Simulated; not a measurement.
hypothetical SnSe (zinc blende)

```xyz
4
Lattice="0.0000 6.6567 6.6567 3.3283 3.3283 6.6567 3.3283 3.3283 0.0000" Properties=species:S:1:pos:R:3 pbc="T T T"
Se     4.9925     4.9925     4.9925
Se     4.9925     8.3208     8.3208
Sn     0.0000     0.0000     0.0000
Sn     3.3283     6.6567     9.9850
```

A phonon eigenvector at X = (0.5, 0.5, 0.0) is frozen into this cell: atom i moves by Q times the vector below, so Q is the largest atomic displacement, in Å. The cell is held. It is one choice among 2 degenerate patterns. (q is in reciprocal vectors of the primitive cell; the cell shown is doubled to hold the pattern.)

| atom | x | y | z |
|---|---|---|---|
| Se1 | 0.000 | -1.000 | 0.000 |
| Se2 | 0.000 | 1.000 | 0.000 |
| Sn3 | -0.216 | 0.000 | 0.000 |
| Sn4 | 0.216 | 0.000 | 0.000 |

Computed with PBEsol (plane waves to 420 eV, PAW, scalar-relativistic). k mesh 12×12×12 (Γ-centred), Fermi-Dirac smearing 0.05 eV. The energy includes the smearing's −TS. With partly filled bands, energies and forces of such displacements shift with the k mesh and the smearing. At this level the bands of SnSe touch or barely overlap. SnSe was placed on the zincblende prototype; in this space group it isn't among the measured cells at hand, so it is a hypothetical phase, unless it forms under other conditions; the measured ambient cells at hand have space group No. 62. SnSe was relaxed with its symmetry unable to fall. ΔE is measured from the undisplaced structure.

```csv
Q (Å),ΔE (meV/cell),−dE/dQ from forces (eV/Å)
-0.660,60,0.810
-0.550,-10,0.476
-0.440,(withheld),0.165
-0.330,-49,(withheld)
-0.220,-33,-0.201
-0.110,-11,-0.176
0.000,0,0.000
0.110,-11,0.176
0.220,-33,0.201
0.330,-49,(withheld)
0.440,(withheld),-0.165
0.550,-10,-0.476
0.660,60,-0.810
```

Question: Some entries are withheld; supply them.

Answer: 
- -0.440, ΔE (meV/cell): -45
- -0.330, −dE/dQ from forces (eV/Å): -0.076
- 0.330, −dE/dQ from forces (eV/Å): 0.076
- 0.440, ΔE (meV/cell): -45

(For displaced atoms, the force is minus the slope of the energy, and its curvature is a force constant, which sets phonon frequencies.)
